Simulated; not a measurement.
Input file for the program:

Input:
```yaml
crystal:
  lattice:
    - [0.0, 3.1834699188, 3.1834699188]
    - [3.1834699188, 0.0, 3.1834699188]
    - [3.1834699188, 3.1834699188, 0.0]
  atoms:
    - { symbol: Ge, position: [0.0, 0.0, 0.0] }
    - { symbol: Mg, position: [0.25, 0.25, 0.25] }
    - { symbol: Mg, position: [0.75, 0.75, 0.75] }
kpoints:
  mp_grid: { grid: [6, 6, 6] }
  band_path:
    path:
      - [[0.0, 0.0, 0.0], [0.5, 0.0, 0.5], [0.625, 0.25, 0.625]]  # Γ-X-U
      - [[0.375, 0.375, 0.75], [0.0, 0.0, 0.0], [0.5, 0.5, 0.5], [0.5, 0.25, 0.75], [0.5, 0.0, 0.5]]  # K-Γ-L-W-X
      - [VBM, CBM]
    npoints: 12
hamiltonian:
  xc: r2scan
  pseudopotentials: { kind: paw }
magnetization: { noncollinear: true, spin_orbit: true }
scf:
  n_extra_bands: 12
  convergence: { dr2_threshold: 0.0000000001 }
  occupations: { method: gaussian, width: 0.01 }
checkpoint: { write: soc.run }
output: { eigenvalues: true }
```

Output (shortened):

```
Pseudopotential: Ge, paw_fr, valence charge 14
Pseudopotential: Mg, paw_fr, valence charge 10
Functional definition: r2SCAN
non-collinear run that drives no moment, with spin-orbit …
Crystal: 3 atoms, lattice volume = 64.526 Å³
Basis set: ecut = 500 eV, 1639 PW (Γ), exchange–correlation on 144×144×144 points (64 copies of the dense FFT grid, shifted against one another)
Bands: 46, of which v1, the nominal top of the filled ones, is band 34 counted from 1 (33 counted from 0)
Symmetry: 48 space group operations + 48 with time reversal
k-points: 16 of 216
Projection manifold: j_resolved (fully-relativistic pseudo-atomic orbitals)
iter 1 solved again at ethr=1.90e-3 eV; its pass at ethr=3.10e-3 eV (dr2=6.47e-1 eV) is discarded
SCF iter   1: F=—  HF=-8153.662973 eV  |F-HF|=—  |Δ(HF+E_count)|=         —  Δρ=3.58e-2  dr2=6.38e-1  dr2_τ=1.42e-3  dr2_m=0.00e0 (ungated)  ethr=1.90e-3  |M|=0.00e0 ∫|m|=0.00e0 μB  |m|>n=0.0e0 m-floor=0.0e0 τ_xc=0.0e0  β_m=0.30  ⟨swp⟩=1.6  Hψ=2249  notcnv=0
preconditioner: auto → none
SCF iter   2: F=—  HF=-8153.759961 eV  |F-HF|=—  |Δ(HF+E_count)|=   9.70e-2  Δρ=2.33e-2  dr2=2.73e-1  dr2_τ=1.03e-3  dr2_m=0.00e0 (ungated)  ethr=1.88e-3  |M|=0.00e0 ∫|m|=0.00e0 μB  |m|>n=0.0e0 m-floor=0.0e0 τ_xc=0.0e0  β_m=0.56  ⟨swp⟩=2.0  Hψ=464  notcnv=0
SCF iter   3: F=—  HF=-8153.865670 eV  |F-HF|=—  |Δ(HF+E_count)|=   1.06e-1  Δρ=3.21e-3  dr2=4.70e-3  dr2_τ=3.20e-5  dr2_m=0.00e0 (ungated)  ethr=8.04e-4  |M|=0.00e0 ∫|m|=0.00e0 μB  |m|>n=0.0e0 m-floor=0.0e0 τ_xc=0.0e0  β_m=0.60  ⟨swp⟩=2.9  Hψ=600  notcnv=0
SCF iter   4: F=—  HF=-8153.869910 eV  |F-HF|=—  |Δ(HF+E_count)|=   4.24e-3  Δρ=8.40e-4  dr2=1.55e-4  dr2_τ=5.08e-7  dr2_m=0.00e0 (ungated)  ethr=1.38e-5  |M|=0.00e0 ∫|m|=0.00e0 μB  |m|>n=0.0e0 m-floor=0.0e0 τ_xc=0.0e0  β_m=0.67  ⟨swp⟩=2.8  Hψ=638  notcnv=0  defer=54
SCF iter   5: F=—  HF=-8153.870015 eV  |F-HF|=—  |Δ(HF+E_count)|=   1.05e-4  Δρ=1.38e-4  dr2=1.16e-5  dr2_τ=6.15e-8  dr2_m=0.00e0 (ungated)  ethr=4.55e-7  |M|=0.00e0 ∫|m|=0.00e0 μB  |m|>n=0.0e0 m-floor=0.0e0 τ_xc=0.0e0  β_m=0.68  ⟨swp⟩=2.0  Hψ=554  notcnv=0  defer=54
SCF iter   6: F=—  HF=-8153.870016 eV  |F-HF|=—  |Δ(HF+E_count)|=   4.25e-7  Δρ=2.75e-5  dr2=1.16e-6  dr2_τ=1.06e-9  dr2_m=0.00e0 (ungated)  ethr=3.41e-8  |M|=0.00e0 ∫|m|=0.00e0 μB  |m|>n=0.0e0 m-floor=0.0e0 τ_xc=0.0e0  β_m=0.60  ⟨swp⟩=2.0  Hψ=485  notcnv=0  defer=54
SCF iter   7: F=—  HF=-8153.870029 eV  |F-HF|=—  |Δ(HF+E_count)|=   1.33e-5  Δρ=8.38e-6  dr2=6.02e-8  dr2_τ=7.48e-11  dr2_m=0.00e0 (ungated)  ethr=3.40e-9  |M|=0.00e0 ∫|m|=0.00e0 μB  |m|>n=0.0e0 m-floor=0.0e0 τ_xc=0.0e0  β_m=0.78  ⟨swp⟩=2.0  Hψ=414  notcnv=0  defer=54
SCF iter   8: F=—  HF=-8153.870029 eV  |F-HF|=—  |Δ(HF+E_count)|=   2.61e-8  Δρ=1.31e-6  dr2=7.83e-10  dr2_τ=3.24e-12  dr2_m=0.00e0 (ungated)  ethr=1.77e-10  |M|=0.00e0 ∫|m|=0.00e0 μB  |m|>n=0.0e0 m-floor=0.0e0 τ_xc=0.0e0  β_m=0.89  ⟨swp⟩=2.1  Hψ=509  notcnv=0  defer=54
SCF iter   9: F=-8153.870029 eV  HF=-8153.870029 eV  |F-HF|=1.64e-11  |Δ(HF+E_count)|=   3.10e-9  Δρ=2.69e-7  dr2=2.58e-11  dr2_τ=3.42e-13  dr2_m=0.00e0 (ungated)  ethr=1.00e-12  |M|=0.00e0 ∫|m|=0.00e0 μB  |m|>n=0.0e0 m-floor=0.0e0 τ_xc=0.0e0  ⟨swp⟩=5.1  Hψ=1198  notcnv=0
SCF 1 converged in 9 iterations: F = -8153.870029 eV  dr2 = 2.58e-11
NSCF: frozen V_eff on 16 k-points
NSCF: frozen V_eff on 16 k-points
NSCF: frozen V_eff on 16 k-points
NSCF: frozen V_eff on 12 k-points
NSCF: frozen V_eff on 5 k-points
NSCF: frozen V_eff on 5 k-points
NSCF: frozen V_eff on 5 k-points
NSCF: frozen V_eff on 5 k-points
NSCF: frozen V_eff on 5 k-points
NSCF: frozen V_eff on 87 k-points
SCF converged after 9 iterations
Magnetization: |M| = 0.0000 μB,  M = (+0.0000, +0.0000, +0.0000) μB
Absolute magnetization: 0.0000 μB (∫|m|)
  site 0: m = (+0.0000, +0.0000, +0.0000) μB, |m| = 0.0000 μB  (R = 1.14 Å)
  site 1: m = (+0.0000, +0.0000, +0.0000) μB, |m| = 0.0000 μB  (R = 1.14 Å)
  site 2: m = (+0.0000, +0.0000, +0.0000) μB, |m| = 0.0000 μB  (R = 1.14 Å)
Free energy (F): -8153.870029 eV
Harris-Foulkes:  -8153.870029 eV  (|F-HF|=1.64e-11)
Internal energy: -8153.870029 eV  (E = F + TS)
E sigma→0 (E₀):  -8153.870029 eV
Fermi energy:    7.100353 eV
--- Per-component energies (eV) ---
  E_band       = -885.692321
  E_kinetic    = 262.610229
  E_local      = -5734.444280  (includes V_loc(G=0)·N_el)
  E_nonlocal   = 611.374678
  E_hartree    = 2263.091026
  E_xc         = -123.891248
  E_vxc        = -147.210347  (∫ρ·V_xc dr)
  E_paw        = -2624.087333  (= ΣΔE_a)
  E_vpaw       = -413.110320  (= ΣTr[D̂ρ^β])
  E_aug_tail   = 0.000019  (compensation charges beyond the density's cutoff)
  E_vtau       = 8.905486  (kinetic-family band-sum trace: ∫τ·v_τ [+ j·A + Jᵃ·Aᵃ] dr)
  E_ewald      = -2807.398894
  E_core_change = -1.124225  (= ΣΔE_core)
  E_smearing   =  0.000000  (= −TS)
  E_closure    = 0.000000  (closes the sum)
  Σ components = -8153.870029   (vs F -8153.870029, Δ=0.00e0)
  [band-id]    e_kinetic+e_local+e_nonlocal+2·e_hartree+e_vxc+e_vpaw+e_augmentation_tail+e_vtau = -885.692484   (vs E_band -885.692321, Δ=-1.62e-4)
--- Band table (eV; the first three rows and the last of 16) ---
  k-point 0: bands = ["-72.1502", "-72.1502", "-72.1473", "-72.1473", "-37.4506", "-37.4506", "-37.4361", "-37.4361", "-37.1614", "-37.1614", "-37.1614", "-37.1614", "-37.1465", "-37.1465", "-37.1465", "-37.1465", "-17.5642", "-17.5642", "-17.5642", …
  k-point 1: bands = ["-72.1501", "-72.1501", "-72.1475", "-72.1475", "-37.4496", "-37.4496", "-37.4371", "-37.4371", "-37.1605", "-37.1605", "-37.1604", "-37.1604", "-37.1476", "-37.1476", "-37.1475", "-37.1475", "-17.5641", "-17.5641", "-17.5640", …
  k-point 2: bands = ["-72.1495", "-72.1495", "-72.1480", "-72.1480", "-37.4471", "-37.4471", "-37.4398", "-37.4398", "-37.1579", "-37.1579", "-37.1577", "-37.1577", "-37.1505", "-37.1505", "-37.1502", "-37.1502", "-17.5640", "-17.5640", "-17.5635", …
  k-point 15: bands = ["-72.1490", "-72.1490", "-72.1485", "-72.1485", "-37.4450", "-37.4450", "-37.4426", "-37.4426", "-37.1614", "-37.1614", "-37.1589", "-37.1589", "-37.1492", "-37.1492", "-37.1468", "-37.1468", "-17.5637", "-17.5637", "-17.5632", …
```

Cost: roughly 110 core-seconds on shared cores.

Space group Fm-3m (anti-fluorite). Symmetry was held in the r²SCAN relaxation; of distortions, only those at the zone centre were tested.

Potentials: the later of the program's two PAW sets.

The program is a plane-wave DFT code.
